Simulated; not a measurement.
Relaxed-ion elastic tensor of AlBRu3 (cubic perovskite, Pm-3m) in GPa (Voigt order), DFT-PBEsol with PAW potentials; density 8.77 g/cm³, 12.92 Å³ per atom.

```
 492   121   121   0.0   0.0   0.0
 121   492   121   0.0   0.0   0.0
 121   121   492   0.0   0.0   0.0
 0.0   0.0   0.0  77.6   0.0   0.0
 0.0   0.0   0.0   0.0  77.6   0.0
 0.0   0.0   0.0   0.0   0.0  77.6
```

**Question.** Is the crystal mechanically stable?

**Answer.** Yes: the smallest eigenvalue of C is 77.6 GPa.

**Question.** Work out the Voigt, Reuss and Hill averages.

**Answer.** K_V = 245, K_R = 245, K_H = 245; G_V = 121, G_R = 101, G_H = 111 GPa.

**Question.** Give Young's modulus, Poisson's ratio, Pugh's ratio and the universal anisotropy index.

**Answer.** E = 9KG/(3K + G) = 289 GPa; ν = 0.30; K/G = 2.21 (ductile by the Pugh limit of 1.75); A_U = 5G_V/G_R + K_V/K_R − 6 = 0.97.

**Question.** Estimate the sound speeds and the Debye temperature.

**Answer.** v_l = √((K + 4G/3)/ρ) = 6700 m/s, v_t = √(G/ρ) = 3560 m/s, mean 3980 m/s; Θ = (h/k)(3n/4πV)^(1/3) v_m = 504 K.

**Question.** Give the Zener ratio and Young's modulus along [100], [110] and [111].

**Answer.** A = 2C44/(C11 − C12) = 0.42; 1/E = S11 − 2(S11 − S12 − S44/2)Γ with Γ = 0, 1/4, 1/3 gives 444, 242, 211 GPa.

**Question.** Solve the Christoffel equation for the three sound speeds along [100], [110], [111].

**Answer.** Eigenvalues of C_ijkl n_j n_l equal ρv². In km/s, slowest first: [100] 2.98, 2.98, 7.49; [110] 2.98, 4.60, 6.62; [111] 4.13, 4.13, 6.30.

The start of the workflow was typed in or built on a structure type; neither database checked (COD, Materials Project) lists it. Its standing as an ambient phase is unchecked. The cell was relaxed with PBEsol under the symmetry of its start. At this level the phase is dynamically unstable (imaginary phonons). No spin polarisation was allowed. The volume moved by -16 % from the start of the relaxation. As this level gives no gap, shear constants depend on the k-mesh and smearing (Fermi–Dirac, 0.1 eV here).

Potentials: the earlier of the program's two PAW sets. The files were generated under PBE; for other functionals the program regenerates the frozen cores, and for LDA and PBEsol the local potential too.
